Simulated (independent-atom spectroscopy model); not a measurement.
## X-ray reflectivity of Bi₂Se₃ / Al / Nb₂O₅ / Cu / InP

Calculated: specular X-ray reflectivity by Parratt recursion with Névot-Croce roughness and Henke factors; no beam divergence or background; θ is the grazing angle of incidence, not 2θ. Photon energy 8047.8 eV; layers from the top.

```tsv
layer	density (g/cm³)	thickness (nm)	roughness of its top (nm)
Bi₂Se₃	5.82	20.6	0.13
Al	2.43	4.34	0.99
Nb₂O₅	4.13	27.2	0.67
Cu	7.9	2.62	0.73
InP	4.81	substrate	0.65
```

```tsv
θ (°)	log₁₀ R
0.07	-0.02
0.09	-0.02
0.11	-0.03
0.13	-0.03
0.15	-0.04
0.17	-0.05
0.19	-0.06
0.21	-0.07
0.23	-0.08
0.25	-0.10
0.27	-0.14
0.29	-0.25
0.31	-0.30
0.33	-0.46
0.35	-0.62
0.37	-1.67
0.39	-1.28
0.41	-1.60
0.43	-1.34
0.45	-1.00
0.47	-1.23
0.49	-2.18
0.51	-1.89
0.53	-1.94
0.55	-4.88
0.57	-1.81
0.59	-1.55
0.61	-1.85
0.63	-2.60
0.65	-2.07
0.67	-1.99
0.69	-2.64
0.71	-2.99
0.73	-2.20
0.75	-2.27
0.77	-3.06
0.79	-2.66
0.81	-2.24
0.83	-2.40
0.85	-3.43
0.87	-3.10
0.89	-2.60
0.91	-2.83
0.93	-4.05
0.95	-2.96
0.97	-2.66
0.99	-2.93
1.01	-4.09
1.03	-3.17
1.05	-2.87
1.07	-3.13
1.09	-3.99
1.11	-3.32
1.13	-3.08
1.15	-3.38
1.17	-4.33
1.19	-3.48
1.21	-3.22
1.23	-3.44
1.25	-3.86
```

The reflectivity stays below one half from 0.31° on. Away from its ends the grid shows 12 minima deeper than 0.02 in log₁₀ R, and log₁₀ R is -3.9 at 1.25°.
